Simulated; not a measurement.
## A Zn vacancy next to a Se vacancy in zincblende ZnSe, 62 atoms, charge 0

All numbers below come from the unnamed code, DFT, HSE06, PAW, plane waves.

The input as it was run:

```yaml
crystal:
  lattice:
    - [11.266746, 0.000000, 0.000000]
    - [0.000000, 11.266746, 0.000000]
    - [0.000000, 0.000000, 11.266746]
  atoms:
    - { symbol: Zn, position: [0.000325, 0.000045, 0.000343] }
    - { symbol: Zn, position: [0.002389, 0.002186, 0.499484] }
    - { symbol: Zn, position: [0.002409, 0.499278, 0.002413] }
    - { symbol: Zn, position: [0.004315, 0.500232, 0.500483] }
    - { symbol: Zn, position: [0.499518, 0.002370, 0.002531] }
    - { symbol: Zn, position: [0.500472, 0.004019, 0.500483] }
    - { symbol: Zn, position: [0.500400, 0.500196, 0.004335] }
    - { symbol: Zn, position: [0.250699, 0.250586, 0.001215] }
    - { symbol: Zn, position: [0.257732, 0.257444, 0.505302] }
    - { symbol: Zn, position: [0.248360, 0.748923, 0.001673] }
    - { symbol: Zn, position: [0.252238, 0.741906, 0.488910] }
    - { symbol: Zn, position: [0.749206, 0.247927, 0.001792] }
    - { symbol: Zn, position: [0.742035, 0.252086, 0.489046] }
    - { symbol: Zn, position: [0.747565, 0.747392, 0.004410] }
    - { symbol: Zn, position: [0.779261, 0.778938, 0.466422] }
    - { symbol: Zn, position: [0.250804, 0.000963, 0.250628] }
    - { symbol: Zn, position: [0.248214, 0.001473, 0.749263] }
    - { symbol: Zn, position: [0.257576, 0.505103, 0.257679] }
    - { symbol: Zn, position: [0.252197, 0.488734, 0.741789] }
    - { symbol: Zn, position: [0.749139, 0.001479, 0.248392] }
    - { symbol: Zn, position: [0.747543, 0.004120, 0.747546] }
    - { symbol: Zn, position: [0.741907, 0.488774, 0.252155] }
    - { symbol: Zn, position: [0.779125, 0.466189, 0.779361] }
    - { symbol: Zn, position: [0.001234, 0.250591, 0.250780] }
    - { symbol: Zn, position: [0.001639, 0.247994, 0.749272] }
    - { symbol: Zn, position: [0.001644, 0.748961, 0.248253] }
    - { symbol: Zn, position: [0.004450, 0.747325, 0.747665] }
    - { symbol: Zn, position: [0.504989, 0.257642, 0.257981] }
    - { symbol: Zn, position: [0.488960, 0.251877, 0.741996] }
    - { symbol: Zn, position: [0.488962, 0.741704, 0.252281] }
    - { symbol: Zn, position: [0.466517, 0.779107, 0.779270] }
    - { symbol: Se, position: [0.124745, 0.124550, 0.124790] }
    - { symbol: Se, position: [0.126568, 0.126363, 0.623516] }
    - { symbol: Se, position: [0.126626, 0.623242, 0.126577] }
    - { symbol: Se, position: [0.127382, 0.623901, 0.624074] }
    - { symbol: Se, position: [0.623395, 0.126523, 0.126914] }
    - { symbol: Se, position: [0.624082, 0.127149, 0.624123] }
    - { symbol: Se, position: [0.624066, 0.623911, 0.127328] }
    - { symbol: Se, position: [0.374684, 0.374579, 0.126575] }
    - { symbol: Se, position: [0.385821, 0.385473, 0.615943] }
    - { symbol: Se, position: [0.374329, 0.874592, 0.124278] }
    - { symbol: Se, position: [0.370484, 0.875185, 0.619621] }
    - { symbol: Se, position: [0.874876, 0.374063, 0.124321] }
    - { symbol: Se, position: [0.875347, 0.370366, 0.619705] }
    - { symbol: Se, position: [0.874360, 0.874226, 0.124328] }
    - { symbol: Se, position: [0.875855, 0.875511, 0.626795] }
    - { symbol: Se, position: [0.374705, 0.126171, 0.374899] }
    - { symbol: Se, position: [0.374133, 0.124132, 0.874923] }
    - { symbol: Se, position: [0.385620, 0.615667, 0.385717] }
    - { symbol: Se, position: [0.370690, 0.619234, 0.875129] }
    - { symbol: Se, position: [0.874873, 0.124186, 0.374297] }
    - { symbol: Se, position: [0.874374, 0.123967, 0.874437] }
    - { symbol: Se, position: [0.875458, 0.619292, 0.370406] }
    - { symbol: Se, position: [0.875852, 0.626608, 0.875826] }
    - { symbol: Se, position: [0.126533, 0.374517, 0.374895] }
    - { symbol: Se, position: [0.124349, 0.374109, 0.874784] }
    - { symbol: Se, position: [0.124310, 0.874655, 0.374169] }
    - { symbol: Se, position: [0.124359, 0.874094, 0.874412] }
    - { symbol: Se, position: [0.616002, 0.385635, 0.385792] }
    - { symbol: Se, position: [0.619531, 0.370155, 0.875553] }
    - { symbol: Se, position: [0.619613, 0.875159, 0.370571] }
    - { symbol: Se, position: [0.626780, 0.875825, 0.876027] }
  symmetry: { detect: false }
kpoints:
  mp_grid: { grid: [1, 1, 1], shift: [0.25, 0.25, 0.25] }
hamiltonian:
  xc: hse06
scf:
  occupations: { method: fermi_dirac, width: 0.01 }
output:
  forces: true
  eigenvalues: true
  populations: true
  eigenstates: { kpoints: [[0.25, 0.25, 0.25]], e_range: [-6.0, 6.0], localisation: true }
```

Started with:

```sh
dft run in.yaml --threads 4 --pin off --max-ram 61750MiB --runs-dir r --events-out ev --progress --plain --backend cuda --devices 0, --max-vram 37GiB
```

The program printed, less machine lines and repeats, with […] for rows cut from tables:

```
Pseudopotentials: kind: paw
Functional definition: HSE06
  parameter a = 0.25
  parameter omega = 0.11/bohr
  exchange = pbe_x - a*pbe_x_sr(omega) + a*exact_x_sr(omega)
  correlation = pbe_c
Crystal: 62 atoms, lattice volume = 1430.196 Å³
Basis set: ecut = 420 eV, 28017 PW (Γ), exchange–correlation on 160×160×160 points (8 copies of the dense FFT grid, shifted against one another)
Bands: 521, of which v1, the nominal top of the filled ones, is band 434 counted from 1 (433 counted from 0)
Symmetry: 1 space group operations
k-points: 1
Non-local potential: Zn, projectors of the file, l = 0: 2, l = 1: 2, l = 2: 3, l = 3: 1
Non-local potential: Se, projectors of the file, l = 0: 2, l = 1: 2, l = 2: 3, l = 3: 1
PAW form: soft (Blöchl's): semilocal exchange-correlation on the pseudo side does not see the compensation charge
PAW frozen core: Zn, regenerated for the run's functional, and the local potential with it (the file was generated under x = pbe(κ = 0.804, μ = 0.2195149727645171), c = pbe(β = 0.06672455060314922))
PAW frozen core: Se, regenerated for the run's functional, and the local potential with it (the file was generated under x = pbe(κ = 0.804, μ = 0.2195149727645171), c = pbe(β = 0.06672455060314922))
PAW one-centre angular grid: Zn, 590 points (default); XC on 64 Gauss nodes
PAW one-centre angular grid: Se, 590 points (default); XC on 64 Gauss nodes
Initial density: superposition of atomic densities (neutral atoms: chi_scale 0, normalization atom), corrected by the library's trained network
Initial wavefunctions: pseudopotential atomic-orbital guess
Functional: x = pbe(κ = 0.804, μ = 0.2195149727645171), c = pbe(β = 0.06672455060314922), warm-up for x = pbe(κ = 0.804, μ = 0.2195149727645171) + 0.25 (exact − pbe) at short range (hse, ω = 0.20786987370883472 Å⁻¹), c = pbe(β = 0.06672455060314922); HSE06 as pw.x's `hse` composes it (authors' and Libxc's form: `xc: wpbeh`)
SCF iter   1: F=—  HF=-272472.939545 eV  |F-HF|=—  |Δ(HF+E_count)|=         —  Δρ=2.07e-3  dr2=1.32e-1  ethr=1.77e-3  ⟨swp⟩=16.0  Hψ=2489  notcnv=0
preconditioner: auto → none  [insulator: Δε(μ)=2.254 eV  Ē_g=10.988 eV  σ=0.010 eV  W_gap=1.00  n_scr=388 (ndim 8)  ℏωp=23.2 eV  f_vac=0.128  D(μ)=0.00/eV (n_scr^D=0)]
SCF iter   2: F=—  HF=-272472.941908 eV  |F-HF|=—  |Δ(HF+E_count)|=   2.36e-3  Δρ=1.76e-3  dr2=1.55e-1  ethr=1.52e-5  ⟨swp⟩=10.0  Hψ=1761  notcnv=0  defer=5
iter 3 solved again at ethr=8.51e-7 eV; its pass at ethr=1.52e-5 eV (dr2=7.39e-3 eV) is discarded
SCF iter   3: F=—  HF=-272472.909114 eV  |F-HF|=—  |Δ(HF+E_count)|=   3.28e-2  Δρ=5.35e-4  dr2=7.26e-3  ethr=8.51e-7  ⟨swp⟩=8.0  Hψ=2779  notcnv=0  defer=11
SCF iter   4: F=—  HF=-272472.908704 eV  |F-HF|=—  |Δ(HF+E_count)|=   4.10e-4  Δρ=2.73e-4  dr2=9.01e-4  ethr=8.37e-7  ⟨swp⟩=7.0  Hψ=1349  notcnv=0  defer=15
SCF iter   5: F=-272472.909096 eV  HF=-272472.909074 eV  |F-HF|=2.15e-5  |Δ(HF+E_count)|=   3.70e-4  Δρ=8.67e-5  dr2=1.08e-4  ethr=1.04e-7  ⟨swp⟩=5.0  Hψ=1349  notcnv=0  defer=3
SCF 1 stopped early in 5 iterations: F = -272472.909096 eV  dr2 = 1.08e-4
  greatest PAW one-centre occupation: 1.000 electrons in one spin orbital (limit 2), on the Se atom at site 48 (counted from 0), in its partial waves of l = 2
Initial density: handed on by an earlier stage of this run
Initial wavefunctions: those handed on with the density
Functional: x = pbe(κ = 0.804, μ = 0.2195149727645171) + 0.25 (exact − pbe) at short range (hse, ω = 0.20786987370883472 Å⁻¹), c = pbe(β = 0.06672455060314922); HSE06 as pw.x's `hse` composes it (authors' and Libxc's form: `xc: wpbeh`)
Exchange kernel: α = 0.2500, screened, ω = 0.2079 Å⁻¹, Wigner–Seitz truncation, v(0) = 957.4319 eV·Å³, q-mesh 1×1×1, nearest image of the exchange supercell L = 11.27 Å, pair-density grid 50×50×50, without the augmentation charges, whose exchange is taken in its separable form (sized by the pseudopotential files, 80×80×80 at the most)
Frozen-core exchange: fock
SCF iter   1: F=—  HF=-272524.764924 eV  |F-HF|=—  |Δ(HF+E_count)|=         —  Δρ=2.01e-2  dr2=3.00e0  ethr=1.25e-7  ⟨swp⟩=15.0  Hψ=3056  notcnv=0
preconditioner: auto → none  [insulator: Δε(μ)=3.281 eV  Ē_g=13.450 eV  σ=0.010 eV  W_gap=1.00  n_scr=388 (ndim 8)  ℏωp=23.2 eV  f_vac=0.127  D(μ)=0.00/eV (n_scr^D=0)]
SCF iter   2: F=—  HF=-272523.799693 eV  |F-HF|=—  |Δ(HF+E_count)|=   9.65e-1  Δρ=2.87e-3  dr2=1.76e-1  ethr=1.25e-7  ⟨swp⟩=6.0  Hψ=2431  notcnv=0
SCF iter   3: F=—  HF=-272523.968511 eV  |F-HF|=—  |Δ(HF+E_count)|=   1.69e-1  Δρ=4.37e-3  dr2=1.27e-1  ethr=1.25e-7  ⟨swp⟩=6.0  Hψ=2383  notcnv=0
SCF iter   4: F=—  HF=-272523.956042 eV  |F-HF|=—  |Δ(HF+E_count)|=   1.25e-2  Δρ=1.77e-3  dr2=2.06e-2  ethr=1.25e-7  ⟨swp⟩=4.0  Hψ=1875  notcnv=0
SCF iter   5: F=—  HF=-272523.990130 eV  |F-HF|=—  |Δ(HF+E_count)|=   3.41e-2  Δρ=8.98e-4  dr2=1.66e-2  ethr=1.25e-7  ⟨swp⟩=5.0  Hψ=1916  notcnv=0
SCF iter   6: F=—  HF=-272523.989853 eV  |F-HF|=—  |Δ(HF+E_count)|=   2.77e-4  Δρ=3.94e-4  dr2=2.14e-2  ethr=1.25e-7  ⟨swp⟩=5.0  Hψ=2041  notcnv=0
SCF iter   7: F=—  HF=-272523.984895 eV  |F-HF|=—  |Δ(HF+E_count)|=   4.96e-3  Δρ=4.60e-5  dr2=2.97e-4  ethr=1.25e-7  ⟨swp⟩=5.0  Hψ=1669  notcnv=0
SCF iter   8: F=-272523.984827 eV  HF=-272523.984832 eV  |F-HF|=5.15e-6  |Δ(HF+E_count)|=   6.32e-5  Δρ=1.10e-5  dr2=3.09e-5  ethr=3.12e-8  ⟨swp⟩=3.0  Hψ=1008  notcnv=0
SCF 2 stopped early in 8 iterations: F = -272523.984827 eV  dr2 = 3.09e-5
  Residual-converged pass: ⟨swp⟩=4.0  Hψ=1792  notcnv=0  max |occ|·‖R‖ = 3.3e-6 eV (tolerance 6.7e-6 eV)  dr2=3.01e-5  dr2_onsite=5.00e-7  max |Δocc| = 0.0e0
  greatest PAW one-centre occupation: 1.000 electrons in one spin orbital (limit 2), on the Se atom at site 60 (counted from 0), in its partial waves of l = 2
hybrid outer 1: dexx = +3.940e-1 eV, tail = 1.82e-3 eV
SCF iter   1: F=—  HF=-272523.976457 eV  |F-HF|=—  |Δ(HF+E_count)|=         —  Δρ=5.55e-5  dr2=4.00e-5  ethr=1.05e-6  ⟨swp⟩=9.0  Hψ=1192  notcnv=0
preconditioner: auto → none  [insulator: Δε(μ)=3.248 eV  Ē_g=13.177 eV  σ=0.010 eV  W_gap=1.00  n_scr=388 (ndim 8)  ℏωp=23.2 eV  f_vac=0.130  D(μ)=0.00/eV (n_scr^D=0)]
SCF iter   2: F=—  HF=-272523.976508 eV  |F-HF|=—  |Δ(HF+E_count)|=   5.05e-5  Δρ=3.62e-5  dr2=1.43e-5  ethr=4.04e-9  ⟨swp⟩=4.0  Hψ=1918  notcnv=0
SCF iter   3: F=—  HF=-272523.976503 eV  |F-HF|=—  |Δ(HF+E_count)|=   4.43e-6  Δρ=1.64e-5  dr2=7.05e-6  ethr=1.08e-9  ⟨swp⟩=3.0  Hψ=1186  notcnv=0
SCF iter   4: F=—  HF=-272523.976531 eV  |F-HF|=—  |Δ(HF+E_count)|=   2.79e-5  Δρ=1.20e-5  dr2=2.29e-6  ethr=2.48e-10  ⟨swp⟩=6.0  Hψ=1955  notcnv=0
SCF iter   5: F=—  HF=-272523.976531 eV  |F-HF|=—  |Δ(HF+E_count)|=   5.68e-7  Δρ=1.76e-6  dr2=2.57e-7  ethr=2.30e-10  ⟨swp⟩=3.0  Hψ=1078  notcnv=0
SCF iter   6: F=—  HF=-272523.976531 eV  |F-HF|=—  |Δ(HF+E_count)|=   4.16e-7  Δρ=1.45e-6  dr2=7.61e-8  ethr=2.14e-11  ⟨swp⟩=8.0  Hψ=1546  notcnv=0  defer=22
SCF iter   7: F=-272523.976531 eV  HF=-272523.976531 eV  |F-HF|=2.33e-9  |Δ(HF+E_count)|=   3.39e-8  Δρ=4.15e-7  dr2=6.14e-9  ethr=7.47e-12  ⟨swp⟩=5.0  Hψ=1343  notcnv=0  defer=6
SCF 3 converged in 7 iterations: F = -272523.976531 eV  dr2 = 6.14e-9
  Residual-converged pass: ⟨swp⟩=3.0  Hψ=969  notcnv=0  max |occ|·‖R‖ = 2.3e-6 eV (tolerance 2.5e-6 eV)  dr2=6.23e-9  dr2_onsite=1.41e-9  max |Δocc| = 0.0e0
hybrid outer 2: dexx = +3.006e-5 eV, tail = 7.35e-7 eV, Δε = 3.46e-3 eV (about 1.08e-4 eV left of the loop's levels), ΔF = 5.87e-3 eV/Å (tail 8.86e-4)
NSCF: frozen V_eff on 1 k-points
hybrid SCF converged: 2 outer / 15 inner (+5 warm-up), last move |dexx| = 3.01e-5 eV, tail = 7.35e-7 eV
Stability not checked: this state was not tested for a lower state beside it, because the functional holds exact exchange (a hybrid, or Hartree-Fock), whose exchange loop this test does not read (fock_operator; see scf.lower_state_search)
Free energy (F): -272523.976529 eV
Harris-Foulkes:  -272523.976529 eV  (|F-HF|=2.33e-9)
Internal energy: -272523.976529 eV  (E = F + TS)
E sigma→0 (E₀):  -272523.976529 eV
Fermi energy:    7.680576 eV
--- Per-component energies (eV) ---
  E_band       = -14250.275313
  E_kinetic    = 7728.916632
  E_local      = -141289.611798  (includes V_loc(G=0)·N_el)
  E_nonlocal   = 685.119852
  E_hartree    = 65720.207291
  E_xc         = -5967.791950
  E_vxc        = -3728.966703  (∫ρ·V_xc dr)
  E_exx        = -3415.608844  (= α·E_x^exact, valence–valence)
  E_paw        = -114121.542125  (= ΣΔE_a)
  E_vpaw       = -2254.907048  (= ΣTr[D̂ρ^β])
  E_aug_tail   = -0.029115  (compensation charges beyond the density's cutoff)
  E_ewald      = -81850.296774
  E_core_change = -13.339704  (= ΣΔE_core)
  E_smearing   = -0.000000  (= −TS)
  E_closure    = 0.000005  (closes the sum)
  Σ components = -272523.976529   (vs F -272523.976529, Δ=0.00e0)
--- Forces (eV/Å), atoms counted from 1 ---
  atom   1  Zn     0.00552423     0.00226109     0.00214310
  atom   2  Zn     0.02920223     0.02774869    -0.00201883
  atom   3  Zn     0.02922427    -0.00264958     0.02576014
  atom   4  Zn    -0.01522392    -0.01257496    -0.01105744
  atom   5  Zn    -0.00347532     0.03213735     0.03126885
  atom   6  Zn    -0.01169499    -0.01200316    -0.00897119
  atom   7  Zn    -0.01213376    -0.01189971    -0.01359889
  atom   8  Zn    -0.00044662     0.00422085     0.00885830
  atom   9  Zn     0.01418916     0.01494822     0.01464152
  atom  10  Zn    -0.01107964    -0.01876529     0.00971049
  atom  11  Zn     0.02262500    -0.04505945    -0.00796426
  atom  12  Zn    -0.01092657    -0.01707981     0.01889288
  atom  13  Zn    -0.04180276     0.02447345    -0.01043462
  atom  14  Zn    -0.01138683    -0.01345239     0.00440382
  atom  15  Zn    -0.06184297    -0.06895714     0.03491623
  atom  16  Zn     0.00115527     0.00699299     0.00530979
  atom  17  Zn    -0.01644798     0.01648896    -0.01343744
  atom  18  Zn     0.01414624     0.00547314     0.01688126
  atom  19  Zn     0.02627721    -0.01023223    -0.03587281
  atom  20  Zn    -0.00629913     0.01976215    -0.01962936
  atom  21  Zn    -0.01078812     0.00555577    -0.01462822
  atom  22  Zn    -0.03542013    -0.01008213     0.02291684
  atom  23  Zn    -0.06597999     0.03719752    -0.06215010
  atom  24  Zn     0.00762599     0.00254911     0.00315656
  atom  25  Zn     0.01726223    -0.01500542    -0.01090814
  atom  26  Zn     0.01987212    -0.00919305    -0.02054038
  atom  27  Zn     0.00538075    -0.01484661    -0.01955911
  atom  28  Zn     0.01668934     0.01259259     0.01337686
  atom  29  Zn    -0.01192242     0.02962575    -0.03588440
  atom  30  Zn    -0.00960533    -0.03782872     0.02488547
  atom  31  Zn     0.03846166    -0.06414935    -0.06353042
  atom  32  Se    -0.00340804    -0.00216273    -0.00629057
  atom  33  Se     0.00517217     0.00652142    -0.01673107
  atom  34  Se     0.00283631    -0.01192738     0.00338417
  atom  35  Se    -0.01073757     0.02983223     0.02186960
  atom  36  Se    -0.01818472     0.00483229    -0.00077488
  atom  37  Se     0.02879274    -0.01255361     0.02138330
  atom  38  Se     0.02458158     0.02356490    -0.00970046
  atom  39  Se    -0.00082063     0.00080827    -0.01597297
  atom  40  Se     0.02550037     0.02195874     0.00947436
  atom  41  Se     0.00721105     0.00171281    -0.02218393
  atom  42  Se     0.04185306     0.00197386     0.01229339
  atom  43  Se     0.00019685     0.00502135    -0.02517503
  atom  44  Se     0.00304071     0.03769433     0.00861470
  atom  45  Se    -0.00393407    -0.00466079     0.00790557
  atom  46  Se    -0.02787915    -0.02275051     0.02132146
  atom  47  Se     0.00050554    -0.01266378    -0.00621214
  atom  48  Se     0.01459704    -0.02753248     0.00083373
  atom  49  Se     0.03029989     0.01785384     0.02880765
  atom  50  Se     0.03075622     0.02050828     0.01408255
  atom  51  Se    -0.00087984    -0.02869670     0.00807756
  atom  52  Se    -0.00322930     0.00862901    -0.00370636
  atom  53  Se    -0.00487986     0.01365767     0.04551785
  atom  54  Se    -0.03371553     0.01740699    -0.02248191
  atom  55  Se    -0.01560797     0.00143104    -0.00604871
  atom  56  Se    -0.02770476     0.00458364     0.00386239
  atom  57  Se    -0.02606024     0.00367401     0.00942258
  atom  58  Se     0.00249464     0.00083314     0.00200057
  atom  59  Se     0.00884830     0.02243335     0.02937770
  atom  60  Se     0.01402112     0.03995450    -0.00450857
  atom  61  Se     0.00696674    -0.00571820     0.03914812
  atom  62  Se     0.01864387    -0.03403131    -0.03411378
  max |Σ_I F_I| component: 4.37e-4 eV/Å
--- Band table (eV) ---
  k-point 0: bands = ["-44.7253", "-44.7247", "-44.7245", "-44.7135", "-44.7130", "-44.7126", "-44.7110", "-44.7103", "-44.7101", "-44.6876", "-44.6869", "-44.6866", "-44.6838", "-44.6832", "-44.6828", "-44.6035", "-44.6021", "-44.6019", "-44.6011", "-44.6006", "-44.5996", "-44.5933", "-44.5919", "-44.5917", "-44.5909", "-44.5904", "-44.5894", "-44.5891", "-44.5878", "-44.5875", "-44.5868", "-44.5 …
--- Löwdin populations: 62 sites ---
  site symbol       q [e]
     0     Zn     10.7162
     1     Zn     10.7201
     2     Zn     10.7200
     3     Zn     10.7167
     4     Zn     10.7200
     5     Zn     10.7167
     6     Zn     10.7167
     7     Zn     10.7167
     8     Zn     10.7256
     9     Zn     10.7232
    10     Zn     10.7240
    11     Zn     10.7230
    12     Zn     10.7239
    13     Zn     10.7127
    14     Zn     10.7557
    15     Zn     10.7167
    16     Zn     10.7229
    17     Zn     10.7255
    18     Zn     10.7238
    19     Zn     10.7229
    20     Zn     10.7127
    21     Zn     10.7239
    22     Zn     10.7557
    23     Zn     10.7167
    24     Zn     10.7230
    25     Zn     10.7229
    26     Zn     10.7126
    27     Zn     10.7256
    28     Zn     10.7239
    29     Zn     10.7240
    30     Zn     10.7557
    31     Se     17.0994
    32     Se     17.0963
    33     Se     17.0962
    34     Se     17.0996
    35     Se     17.0963
    36     Se     17.0995
    37     Se     17.0995
    38     Se     17.1050
    39     Se     17.0315
    40     Se     17.0980
    41     Se     17.0902
    42     Se     17.0980
    43     Se     17.0903
    44     Se     17.1018
    45     Se     17.0957
    46     Se     17.1050
    47     Se     17.0980
    48     Se     17.0316
    49     Se     17.0902
    50     Se     17.0980
    51     Se     17.1017
    52     Se     17.0900
    53     Se     17.0957
    54     Se     17.1050
    55     Se     17.0980
    56     Se     17.0980
    57     Se     17.1017
    58     Se     17.0318
    59     Se     17.0901
    60     Se     17.0901
    61     Se     17.0955
  spilling = 0.006616 (of n_electrons = 868.000000)
```

Total energies depend on the potentials used, so only differences within one code and one set of settings carry meaning.

The atoms are those of an earlier PBEsol relaxation. One k point and one spin start were run, so the state needn't be the lowest, and an added charge can sit in a band of the host.

Time: 81 s of wall time on one NVIDIA H100 with 4 processor threads, on a host shared with other runs; peak host memory 4.7 GiB.
